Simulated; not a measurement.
LaF3:
```xyz
8
Lattice="4.1294 0.0000 0.0000 -2.0647 3.5762 0.0000 0.0000 0.0000 7.2868" Properties=species:S:1:pos:R:3 pbc="T T T"
La     2.0647     1.1921     5.4651
La     0.0000     2.3841     1.8217
F      0.0000     2.3841     6.7046
F      2.0647     1.1921     0.5822
F      2.0647     1.1921     3.0612
F      0.0000     2.3841     4.2255
F      0.0000     0.0000     1.8217
F      0.0000     0.0000     5.4651
```

Relaxed with PBEsol. Special points in fractions of this cell's reciprocal vectors: Γ (0.000, 0.000, 0.000); M (0.500, 0.000, 0.000); K (0.333, 0.333, 0.000); A (0.000, 0.000, 0.500); L (0.500, 0.000, 0.500); H (0.333, 0.333, 0.500).

List the band energies nearest the valence-band maximum at these points for PBEsol (plane waves, PAW).

In eV from the valence-band maximum; about four levels below and three above (degenerate sets whole), none deeper than 8.9 eV; points with the same levels are listed once.

```
k                    below                          above
-  -----------------------  -----------------------------
Γ   -0.74 -0.46 -0.46 0.00  6.12 6.12 6.14 6.14 6.15 6.15
M  -0.69 -0.66 -0.52 -0.28            6.09 6.09 6.10 6.10
K  -0.63 -0.45 -0.45 -0.32                 6.03 6.03 6.10
A  -0.55 -0.55 -0.55 -0.55            6.12 6.12 6.12 6.12
L  -0.72 -0.72 -0.68 -0.68            6.11 6.11 6.12 6.12
H  -0.79 -0.79 -0.47 -0.47            6.03 6.03 6.11 6.11
```

Space group P6_3/mmc. The workflow started from a Materials Project entry (that database holds measured and hypothetical structures alike); the Crystallography Open Database files this formula in space group No. 194, but the cells were not matched. Whether it is the stable phase at ambient conditions was not checked. The PBEsol relaxation kept the symmetry of its start; its stability against distortions is not shown here. Scalar-relativistic: spin–orbit coupling is off unless named, which matters more the heavier the elements.

Potentials: the later of the program's two PAW sets.
